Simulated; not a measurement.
A starting guess for AlTi₃C₂O₂:

```yaml
crystal:
  lattice:
    - [3.04000, 0.00000, 0.00000]
    - [-1.52000, 2.63272, 0.00000]
    - [0.00000, 0.00000, 17.95286]
  atoms:
    - { symbol: O, position: [0.00000, 0.00000, 0.80459] }
    - { symbol: Ti, position: [0.33333, 0.66667, 0.86154] }
    - { symbol: C, position: [0.66667, 0.33333, 0.93077] }
    - { symbol: Ti, position: [0.00000, 0.00000, 0.00000] }
    - { symbol: C, position: [0.33333, 0.66667, 0.06923] }
    - { symbol: Ti, position: [0.66667, 0.33333, 0.13846] }
    - { symbol: O, position: [0.00000, 0.00000, 0.19541] }
    - { symbol: Al, position: [0.33333, 0.66667, 0.25000] }
    - { symbol: O, position: [0.00000, 0.00000, 0.30459] }
    - { symbol: Ti, position: [0.66667, 0.33333, 0.36154] }
    - { symbol: C, position: [0.33333, 0.66667, 0.43077] }
    - { symbol: Ti, position: [0.00000, 0.00000, 0.50000] }
    - { symbol: C, position: [0.66667, 0.33333, 0.56923] }
    - { symbol: Ti, position: [0.33333, 0.66667, 0.63846] }
    - { symbol: O, position: [0.00000, 0.00000, 0.69541] }
    - { symbol: Al, position: [0.66667, 0.33333, 0.75000] }
```

Q: What pressure and largest force component does r²SCAN+D4 in a plane-wave PAW code find here?

A: 26.4 GPa and 4.91 eV/Å.

Q: Cell and atoms are relaxed under the start's symmetry. What changes?

A: The volume grows by 12.3 % and the energy changes by -428 meV/atom; space group P6_3/mmc. Structure at the end of this first relaxation, on a 12×12×2 k-mesh:
```yaml
crystal:
  lattice:
    - [3.01744, 0.00000, 0.00000]
    - [-1.50872, 2.61318, 0.00000]
    - [0.00000, 0.00000, 20.47122]
  atoms:
    - { symbol: O, position: [0.00000, 0.00000, 0.80870] }
    - { symbol: Ti, position: [0.33333, 0.66667, 0.88592] }
    - { symbol: C, position: [0.66667, 0.33333, 0.93652] }
    - { symbol: Ti, position: [0.00000, 0.00000, 0.00000] }
    - { symbol: C, position: [0.33333, 0.66667, 0.06348] }
    - { symbol: Ti, position: [0.66667, 0.33333, 0.11408] }
    - { symbol: O, position: [0.00000, 0.00000, 0.19130] }
    - { symbol: Al, position: [0.33333, 0.66667, 0.25000] }
    - { symbol: O, position: [0.00000, 0.00000, 0.30870] }
    - { symbol: Ti, position: [0.66667, 0.33333, 0.38592] }
    - { symbol: C, position: [0.33333, 0.66667, 0.43652] }
    - { symbol: Ti, position: [0.00000, 0.00000, 0.50000] }
    - { symbol: C, position: [0.66667, 0.33333, 0.56348] }
    - { symbol: Ti, position: [0.33333, 0.66667, 0.61408] }
    - { symbol: O, position: [0.00000, 0.00000, 0.69130] }
    - { symbol: Al, position: [0.66667, 0.33333, 0.75000] }
```

A made-up cell: Al was put between the layers of the MXene Ti₃C₂O₂; neither database checked (COD, Materials Project) lists it. Its standing as an ambient phase is unchecked. The r²SCAN+D4 relaxation kept the symmetry of its start; its stability against distortions is not shown here. No spin polarisation was allowed.

Potentials: the later of the program's two PAW sets.
